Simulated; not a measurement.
Here is the system:

MoS:
```xyz
2
Lattice="2.9705 0.0000 0.0000 0.0000 2.9705 0.0000 0.0000 0.0000 2.9705" Properties=species:S:1:pos:R:3 pbc="T T T"
Mo     0.0000     0.0000     0.0000
S      1.4853     1.4853     1.4853
```

This is the PBEsol-relaxed structure.

Q: All from plane-wave PAW PBEsol, unless another level is named. Estimate the highest zone-centre frequency.

A: 204 cm⁻¹.

Q: And the Hill bulk and shear moduli?

A: 241 and 150 GPa.

Q: Predict the elastic constants (relaxed ions, GPa).

A: C11 = 500, C12 = 111, C44 = 126.

Space group Pm-3m (CsCl type). A made-up cell: these elements were put on the sites of a structure type; neither database checked (COD, Materials Project) lists it. Whether it is the stable phase at ambient conditions was not checked. The cell was relaxed with PBEsol under the symmetry of its start; whether a distortion lowers the energy is not shown. No spin polarisation was allowed. As this level gives no gap, shear constants depend on the k-mesh and smearing (Fermi–Dirac, 0.1 eV here). As this level gives no gap, phonon frequencies hold no LO–TO term and depend on the k-mesh and smearing (Fermi–Dirac, 0.1 eV here).

Potentials: the earlier of the program's two PAW sets. The files were generated under PBE; for other functionals the program regenerates the frozen cores, and for LDA and PBEsol the local potential too.
